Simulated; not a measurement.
NiBr$_{2}$ in space group R-3m (No. 166; Ni on 3a, Br on 6c) at seven volumes, the unnamed program at the r²SCAN+D4 level (PAW), shape and atoms relaxed at each. One row is withheld.

```tsv
V (Å³/atom)	P (GPa)	gap on the k-mesh (eV)
21.624	3.12	1.52
22.337	1.73	1.59
23.050	?	?
23.763	0.00	1.70
24.476	-0.50	1.74
25.189	-0.84	1.76
25.902	-0.91	1.78
```

Q: Fit the shown pressures and predict the withheld one.

A: P = (3/2)B₀(x^(7/2) − x^(5/2))[1 + (3/4)(B′ − 4)(x − 1)] with x = (V₀/V)^(2/3). Least squares on the six rows gives V₀ = 23.742 Å³/atom, B₀ = 19.8 GPa, B′ = 12.30. At V = 23.050, x = 1.0199 and P = 0.70 GPa. The run itself gave 0.73 GPa.

Q: Do the same for the gap.

A: A parabola in y = ln(V/V₀) gives E_g = 1.70 + (1.4)y + (-6)y² eV; at y = -0.0296 that is 1.65 eV. The run gave 1.65 eV.

The workflow started from an entry of the Crystallography Open Database (COD). Whether it is the stable phase at ambient conditions was not checked. Symmetry was held in the r²SCAN+D4 relaxation; whether a distortion lowers the energy is not shown. Spin order of the final state: ferromagnetic, chosen from 4 collinear starts compared on coarse meshes (ties went to the first, and starts can fall back to one state), not a proven ground state. Other orbital occupations within this spin state were not tried. No Hubbard U is applied. Scalar-relativistic: spin–orbit coupling is off unless named, which matters more the heavier the elements.

Potentials: the later of the program's two PAW sets.
